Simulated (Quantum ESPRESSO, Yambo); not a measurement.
Levels of theory for the gap of MoS₂ monolayer

A free-standing MoS₂ monolayer (symmetry P-6m2, slab cell 16.1 Å high): one geometry, one set of PBE (Quantum ESPRESSO, PseudoDojo norm-conserving, 80 Ry, scalar-relativistic) orbitals, self-energies from Yambo (6×6×1 Γ-centred k mesh, bands 2 to 94 and a 6 Ry block in the screening, 94 bands in G with the Bruneval-Gonze terminator, plasmon pole fitted at 27.2 eV, slab-truncated Coulomb interaction, stochastic integration of W near q = 0).

The layer was cut from Materials Project entry mp-1018809 and relaxed with PBE+D3(BJ) in a cell 16.1 Å high, with the Coulomb interaction truncated along z.

```json
[
 {"level": "PBE (Quantum ESPRESSO)", "gap K → K (eV)": "1.78", "rough Yambo cost": "–"},
 {"level": "exchange only (Hartree-Fock self-energy on PBE orbitals)", "gap K → K (eV)": "6.51", "rough Yambo cost": "about 1/10 (6 states)"},
 {"level": "G0W0@PBE, plasmon pole", "gap K → K (eV)": "2.58", "rough Yambo cost": "1 (6 states)"}
]
```

Bare exchange has no screening and gives the widest gap.

Costs are rough ratios of core time on shared machines.

Convergence of the G0W0 settings was not tested.

Spin-orbit splittings are left out.
